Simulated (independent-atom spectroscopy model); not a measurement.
**X-ray reflectivity of TiSi₂ / InP**

Calculated: specular X-ray reflectivity by Parratt recursion with Névot-Croce roughness and Henke factors; no beam divergence or background; θ is the grazing angle of incidence, not 2θ. Photon energy 6930.3 eV; layers from the top.

| layer | density (g/cm³) | thickness (nm) | roughness of its top (nm) |
| --- | --- | --- | --- |
| TiSi₂ | 3.71 | 5.15 | 0.12 |
| InP | 4.81 | substrate | 0.72 |

(θ (°), log₁₀ R): (0.100, -0.02), (0.150, -0.03), (0.200, -0.05), (0.250, -0.07), (0.300, -0.13), (0.350, -0.42), (0.400, -1.06), (0.450, -1.50), (0.500, -1.85), (0.550, -2.13), (0.600, -2.35), (0.650, -2.50), (0.700, -2.61), (0.750, -2.70), (0.800, -2.77), (0.850, -2.84), (0.900, -2.90), (0.950, -2.97), (1.000, -3.05), (1.050, -3.13), (1.100, -3.22), (1.150, -3.31), (1.200, -3.41), (1.250, -3.51), (1.300, -3.61), (1.350, -3.70), (1.400, -3.80), (1.450, -3.88), (1.500, -3.96), (1.550, -4.02), (1.600, -4.07), (1.650, -4.12), (1.700, -4.15), (1.750, -4.19), (1.800, -4.22), (1.850, -4.26), (1.900, -4.30), (1.950, -4.34), (2.000, -4.38), (2.050, -4.42)

The reflectivity stays below one half from 0.35° on. Away from its ends the grid shows no minima deeper than 0.02 in log₁₀ R, and log₁₀ R is -4.4 at 2.05°.
